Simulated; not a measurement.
BaF$_{2}$:
Space group P6₃/mmc (No. 194); a = b = 4.3108 Å, c = 5.7899 Å, α = β = 90.00°, γ = 120.00°

```json
[
 {"atom": "Ba", "site": "2c", "symmetry": "-6m2", "x": "0.3333", "y": "0.6667", "z": "0.2500"},
 {"atom": "F", "site": "2a", "symmetry": "-3m.", "x": "0.0000", "y": "0.0000", "z": "0.0000"},
 {"atom": "F", "site": "2d", "symmetry": "-6m2", "x": "0.6667", "y": "0.3333", "z": "0.2500"}
]
```

Relaxed with LDA.

Question: Decompose the optical modes at the zone centre into irreducible representations, and say which are infrared and Raman allowed.

Answer: Point group 6/mmm: Γ_opt = 2A2u + 2B1g + B2u + 2E1u + 2E2g + E2u. Infrared: A2u, E1u. Raman: E2g.

Question: Assign frequencies (DFPT, LDA (plane waves, PAW); without the LO–TO term).

Answer: A2u 21, E2g 81, B1g 102, E1u 136, B1g 137, E2u 138, A2u 163, B2u 277, E2g 325, E1u 337 cm⁻¹.

Subscripts of B labels follow the axes of the standard setting.

Space group P6_3/mmc. The workflow started from a Materials Project entry (that database holds measured and hypothetical structures alike); the Crystallography Open Database copy checked does not list it. It is not the phase usual at ambient conditions (space group No. 225). The cell was relaxed with LDA under the symmetry of its start. At this level the phase is dynamically unstable (imaginary phonons). Scalar-relativistic: spin–orbit coupling is off unless named, which matters more the heavier the elements.

Potentials: the later of the program's two PAW sets.
